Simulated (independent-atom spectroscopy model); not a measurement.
## Rb₃AsF₆: ion backscattering

Material: Rb₃AsF₆, density 3.687 g/cm³ (from a DFT-relaxed cell). Calculated for a thin film: kinematic factor at the mean atomic weight, Rutherford cross section in the laboratory frame with L'Ecuyer screening, area = atoms × cross section. Energy loss, isotope splitting and nuclear resonances are left out, resolution is ideal, and atoms about as light as the ion give no peak.

Conditions: 2.3 MeV ⁴He ions, scattering angle 165°.

```
energy (keV)  assignment  relative intensity  kinematic factor  cross section (b/sr)
         992           F                10.9            0.4312                0.0752
        1864          As                26.5            0.8104                  1.09
        1913          Rb               100.0            0.8317                  1.37
```
